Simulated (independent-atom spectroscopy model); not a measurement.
Calculated for a thin film: kinematic factor at the mean atomic weight, Rutherford cross section in the laboratory frame with L'Ecuyer screening, area = atoms × cross section. Energy loss, isotope splitting and nuclear resonances are left out, resolution is ideal, and atoms about as light as the ion give no peak. Conditions: 3 MeV ⁷Li ions, scattering angle 170°.

Problem. Which composition gives this spectrum?

```csv
energy (keV),relative intensity
2115,8.9
2276,7.0
2626,100.0
```

In this model the signal per atom, relative to the largest, is 0.178 for the peak at 2115, 0.282 for the peak at 2276, 1.00 for the peak at 2626.

A. Bi₃Ru₃Br
B. Bi₂Ru₃Br₂
C. Bi₂RuBr₂
D. Bi₄RuBr₂

Solution. D. Assignments: 2115 Br, 2276 Ru, 2626 Bi. Intensity over signal per atom gives Br 8.9/0.178 ≈ 50, Ru 7.0/0.282 ≈ 25, Bi 100.0/1.00 ≈ 100, in the ratio 2 : 1 : 4.
